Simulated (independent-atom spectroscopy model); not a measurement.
Data sheet for Li₄H₆Ru from an independent-atom model

Density 2.405 g/cm³ (from a DFT-relaxed cell); formula mass 135 g/mol; mass fractions Li 20.6 %, H 4.5 %, Ru 74.9 %.

**Microprobe k-ratios.** Simulated microprobe data: single-scattering Monte Carlo (8000 tracks, Dirac elastic cross sections, Joy-Luo stopping), k-ratios against notional pure-element standards, absorption on the way out, no fluorescence or Coster-Kronig feeding. H to Be give no line.

Beam 5 keV at normal incidence, take-off angle 52.5°.

```tsv
line	mass share (%)	k-ratio	k / mass fraction	escaping fraction	mean depth (nm)
Ru Lα	74.9	0.574	0.77	0.99	68
```

**Electron backscattering and penetration.** Monte Carlo simulation with 6000 electron tracks, free-atom Dirac elastic cross sections and the Joy-Luo stopping power; no straggling, secondaries or channelling.

Beam tilt 0° from the normal.

| beam (keV) | backscatter coefficient | mean exit energy / beam energy | depth holding 99 % of tracks (nm) | median deposition depth (nm) | radius holding 90 % of exits (nm) |
| --- | --- | --- | --- | --- | --- |
| 2 | 0.23 | 0.69 | 97 | 26 | 44 |
| 3 | 0.25 | 0.69 | 180 | 50 | 81 |
| 25 | 0.29 | 0.68 | 5200 | 1700 | 2900 |

Run times: of two timed runs behind this (inputs of 22 atoms), the shorter took 0.07 s of wall time and the longer 0.74 s, on one thread of Intel Xeon at 2.6 GHz (Ice Lake). The hosts were shared, so the times are rough.
